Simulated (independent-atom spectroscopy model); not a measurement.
Calculated thin-foil intensities (RBEB ionisation, xraylib yields and rates) for an ideal detector. Only a fixed set of main lines is modelled (Kα, Kβ; from Sc Lℓ, Lη, Lα, Lβ1-4,6,15, Lγ1-3; from Gd Mα and Mβ, which are rough), and Siegbahn partners within 80 eV are merged at their weighted mean. Lines under 0.5 % are left out. Conditions: 60 keV beam, spectrum up to 20 keV.

Question: Every element of the compound shows at least one peak. Which elements are present, and in what ratio?

```csv
energy (keV),relative intensity
0.525,100.0
3.045,1.7
3.272,0.56
3.443,45.9
3.663,19.3
3.734,8.0
3.905,5.4
4.132,2.3
4.376,1.6
4.453,1.6
5.031,41.3
5.489,17.9
5.497,2.7
5.593,4.1
5.851,6.8
6.327,3.0
6.610,1.6
```

In this model the signal per atom, relative to the largest, is 0.622 for the peak at 0.525, 1.00 for the peak at 3.443, 0.898 for the peak at 5.031.

Answer: Pr₂Sn₂O₇. Assignments: 0.525 O Kα1,2, 3.045 Sn Lℓ, 3.272 Sn Lη, 3.443 Sn Lα1,2, 3.663 Sn Lβ1, 3.734 Sn Lβ3,4, 3.905 Sn Lβ2,15, 4.132 Sn Lγ1, 4.376 Sn Lγ2,3, 4.453 Pr Lℓ, 5.031 Pr Lα1,2, 5.489 Pr Lβ1, 5.497 Pr Lβ4, 5.593 Pr Lβ3, 5.851 Pr Lβ2,15, 6.327 Pr Lγ1, 6.610 Pr Lγ2,3. Intensity over signal per atom gives O 100.0/0.622 ≈ 160, Sn 45.9/1.00 ≈ 46, Pr 41.3/0.898 ≈ 46, in the ratio 7 : 2 : 2.
